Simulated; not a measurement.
Crystals of one structure type (hcp (Mg type)), relaxed and computed with DFT-LDA with PAW potentials.

```csv
crystal,a (Å),V (Å³/atom)
Na,3.594,33.37
Mg,3.147,21.60
Sc,3.230,22.51
Y,3.543,29.93
Zr,3.143,21.79
Ru,2.675,13.09
Hf,3.121,20.83
Os,2.716,13.70
```

Not the usual ambient phase: Na, hcp (Mg type). All cells were relaxed under the symmetry of their starts (and spin orders); stability against distortions was not tested throughout. Named crystals with no word on spin ran without spin polarisation. Scalar-relativistic: spin–orbit coupling is off unless named, which matters more the heavier the elements.

Potentials: the earlier of the program's two PAW sets. The files were generated under PBE; for other functionals the program regenerates the frozen cores, and for LDA and PBEsol the local potential too.
